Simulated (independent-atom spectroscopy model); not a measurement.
**X-ray reflectivity of SiC / CeO₂ / GaN**

Calculated: specular X-ray reflectivity by Parratt recursion with Névot-Croce roughness and Henke factors; no beam divergence or background; θ is the grazing angle of incidence, not 2θ. Photon energy 17479.3 eV; layers from the top.

```tsv
layer	density (g/cm³)	thickness (nm)	roughness of its top (nm)
SiC	3.04	1.85	0.39
CeO₂	6.6	8.95	0.62
GaN	6.15	substrate	0.41
```

```csv
θ (°),log₁₀ R
0.09,-0.02
0.13,-0.04
0.17,-0.66
0.21,-1.47
0.25,-2.00
0.29,-2.42
0.33,-2.80
0.37,-3.20
0.41,-3.61
0.45,-4.00
0.49,-4.39
0.53,-4.81
0.57,-5.10
0.61,-5.03
0.65,-4.94
0.69,-4.93
0.73,-4.93
0.77,-4.93
0.81,-4.95
0.85,-5.01
0.89,-5.10
0.93,-5.20
0.97,-5.29
1.01,-5.39
1.05,-5.51
1.09,-5.65
1.13,-5.79
1.17,-5.92
1.21,-6.05
1.25,-6.20
1.29,-6.36
1.33,-6.51
1.37,-6.64
1.41,-6.77
1.45,-6.93
1.49,-7.07
1.53,-7.20
1.57,-7.30
1.61,-7.43
1.65,-7.56
1.69,-7.69
1.73,-7.80
1.77,-7.91
1.81,-8.04
1.85,-8.18
1.89,-8.31
1.93,-8.42
1.97,-8.55
2.01,-8.69
2.05,-8.84
```

The reflectivity stays below one half from 0.17° on. Away from its ends the grid shows 1 minimum deeper than 0.02 in log₁₀ R, and log₁₀ R is -8.8 at 2.05°.
